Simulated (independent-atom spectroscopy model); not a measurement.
## X-ray reflectivity of SnO₂ / Si

Calculated: specular X-ray reflectivity by Parratt recursion with Névot-Croce roughness and Henke factors; no beam divergence or background; θ is the grazing angle of incidence, not 2θ. Photon energy 8047.8 eV; layers from the top.

```
layer  density (g/cm³)  thickness (nm)  roughness of its top (nm)
 SnO₂             5.94            7.43                       0.96
   Si             2.33       substrate                          1
```

(θ (°), log₁₀ R): (0.100, -0.03), (0.150, -0.04), (0.200, -0.07), (0.250, -0.23), (0.300, -0.41), (0.350, -0.62), (0.400, -0.87), (0.450, -1.17), (0.500, -1.52), (0.550, -1.94), (0.600, -2.45), (0.650, -3.05), (0.700, -3.37), (0.750, -3.21), (0.800, -3.10), (0.850, -3.09), (0.900, -3.16), (0.950, -3.30), (1.000, -3.50), (1.050, -3.77), (1.100, -4.10), (1.150, -4.52), (1.200, -4.99), (1.250, -5.27), (1.300, -5.19), (1.350, -5.09), (1.400, -5.07), (1.450, -5.13), (1.500, -5.26), (1.550, -5.44), (1.600, -5.68), (1.650, -5.99), (1.700, -6.35), (1.750, -6.78), (1.800, -7.17), (1.850, -7.32), (1.900, -7.29), (1.950, -7.29), (2.000, -7.34), (2.050, -7.46)

The reflectivity stays below one half from 0.3° on. Away from its ends the grid shows 3 minima deeper than 0.02 in log₁₀ R, and log₁₀ R is -7.5 at 2.05°.
